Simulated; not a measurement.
**RaTe in the CsCl-type structure**

Level of theory: DFT, r²SCAN, scalar-relativistic, no spin polarisation; plane waves to 600 eV with PAW datasets, Γ-centred 6×6×6 mesh, 0.05 eV Gaussian smearing; PAW files: the program's generated set soft_2.

```xyz
2
Lattice="4.3455 0.0000 0.0000 0.0000 4.3455 0.0000 0.0000 0.0000 4.3455" Properties=species:S:1:pos:R:3 pbc="T T T"
Ra    0.0000    0.0000    0.0000
Te    2.1727    2.1727    2.1727
```

This is a trial structure: the heavier alkaline earths' oxides and chalcogenides take the rock-salt structure.

The cell above was scaled in volume, its shape and atoms being fixed by the lattice's symmetry. Energies are counted from the cell above.

Cell and atoms are those of this level's equilibrium.

| V (Å³/atom) | ΔE (meV/atom) | P (GPa) | gap on the mesh (eV) |
| --- | --- | --- | --- |
| 39.39 | 7.1 | 1.4 | 1.55 |
| 40.21 | ? | ? | ? |
| 41.03 | 0.0 | 0.0 | 1.61 |
| 41.85 | 1.6 | -0.6 | 1.62 |
| 42.67 | 6.1 | -1.1 | 1.62 |
| 43.90 | 17.7 | -1.9 | 1.62 |

Q: Fill in the withheld row.

A: ΔE (meV/atom): 1.7, P (GPa): 0.7, gap on the mesh (eV): 1.59.

Q: What do the points give for the equilibrium volume, the bulk modulus and its pressure derivative (third-order Birch–Murnaghan)?

A: V0 = 41.03 Å³/atom, B0 = 32 GPa, B0′ = 4.4.

B0·V0 = 32.0 GPa × 41.03 Å³ = 8.20 eV/atom sets the scale: near the minimum ΔE ≈ ½ B0 V0 x², with x = V/V0 − 1, and a pressure of 0.3 GPa squeezes the volume by about 1 %. At the ends of the curve: x = −4.0 % predicts 6.6 meV/atom and the run gives 7.1; x = +7.0 % predicts 20.0 meV/atom and the run gives 17.7. The lopsidedness is anharmonic: atoms resist being pushed together more than being pulled apart.

Kohn–Sham gaps of semilocal functionals lie under measured ones, often by a third or more. No spin–orbit coupling, a notable omission for heavy elements.

Run times: 6 of the runs behind this (r2SCAN single point; inputs of 2 atoms) took 3.9 to 17 s of wall time each (median 4.1 s), on 2 threads of Arm Neoverse V2. Launch command: `dft run input.yaml --threads 2 --pin off --max-ram 3072MiB --backend cpu --events-out ev --progress --plain --runs-dir out`. The hosts were shared, so the times are rough. The program was a development build.
